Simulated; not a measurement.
TiSnS in space group P4/nmm (No. 129; Ti on 2c, Sn on 2a, S on 2c), r²SCAN (plane waves, PAW), all energies at zero smearing, with the estimated change up to a 700 eV cutoff added, with one set of potentials and settings (totals compare only within such a set). Cell of 6 atoms (2 Ti, 2 Sn, 2 S): -18901.397 eV.

```
element              reference phase  E (eV/atom)
-------  ---------------------------  -----------
Ti       P6/mmm, 3 atoms in the cell   -2504.3941
Sn        Fd-3m, 2 atoms in the cell   -6038.7047
S         P2/c, 32 atoms in the cell    -905.8150
```

Formation energy per atom, worked out: (-18901.397 − 2×(-2504.3941) − 2×(-6038.7047) − 2×(-905.8150))/6 = -0.595 eV/atom (-57 kJ per mol of atoms), at 0 K, without zero-point energy or fitted corrections.

The start of the workflow was typed in or built on a structure type; neither database checked (COD, Materials Project) lists it. Its standing as an ambient phase is unchecked. Symmetry was held in the r²SCAN relaxation; whether a distortion lowers the energy is not shown. The final state is ferromagnetic, the only order run, not a proven ground state. Other orbital occupations within this spin state were not tried. No Hubbard U is applied. The references are the lowest solids computed at this level, not always the standard phases. Scalar-relativistic: spin–orbit coupling is off unless named, which matters more the heavier the elements.

Potentials: the earlier of the program's two PAW sets. The files were generated under PBE; for other functionals the program regenerates the frozen cores, and for LDA and PBEsol the local potential too.
